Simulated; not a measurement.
**Rb₃Pt under strains and displacements**

Method: DFT PBE, scalar-relativistic, plane waves, PAW.

Cutoff 420 eV; k points 8×8×8 on the computed 4-atom cell (Γ-centred); Gaussian smearing, width 0.10 eV; no spin polarisation.

Reference cell:

```
CELL_PARAMETERS angstrom
5.49879 0.00000 0.00000
0.00000 5.49879 0.00000
0.00000 0.00000 5.49879
ATOMIC_POSITIONS crystal
Rb 0.00000 0.00000 0.50000
Rb 0.00000 0.50000 0.00000
Rb 0.50000 0.00000 0.00000
Pt 0.50000 0.50000 0.50000
```

Each variant moves atoms of this cell by the vectors given, if any (Å), and then applies a symmetric strain (tensor components, Cartesian axes). The reference cell isn't relaxed at this level. Energies are per atom at zero smearing, counted from the lowest variant. Pressure is positive in compression.

1. strain (xx yy zz yz xz xy, %) -1.87 -1.89 -1.13 -0.11 0.15 -0.09; moves: Rb1 (-0.030, 0.020, -0.053); Rb2 (-0.073, -0.024, 0.059); Rb3 (0.118, -0.072, 0.022); Pt4 (-0.015, 0.077, -0.028)
2. strain (xx yy zz yz xz xy, %) 3.31 3.31 3.31 0.00 0.00 0.00
3. strain (xx yy zz yz xz xy, %) 1.14 1.14 1.14 0.00 0.00 0.00

```json
{"result": "A", "ΔE (meV/atom)": "11.6", "P (GPa)": "-0.86", "largest force (eV/Å)": "0.00"}
{"result": "B", "ΔE (meV/atom)": "7.7", "P (GPa)": "0.43", "largest force (eV/Å)": "0.32"}
{"result": "C", "ΔE (meV/atom)": "0.0", "P (GPa)": "-0.42", "largest force (eV/Å)": "0.00"}
```

**Question.** Which variant gave which result?

**Answer.** A is 2, B is 1, C is 3. The pressure falls as the cell grows: from the smallest volume to the largest the variants are 1, 3, 2.

Spin–orbit coupling is left out, which can shift energies with elements as heavy as these.

Run times: 3 timed runs behind this (PBE single point; inputs of 4 atoms) took 11 s to 1.9 min of wall time each, on one thread (processor not recorded). The program was a development build.
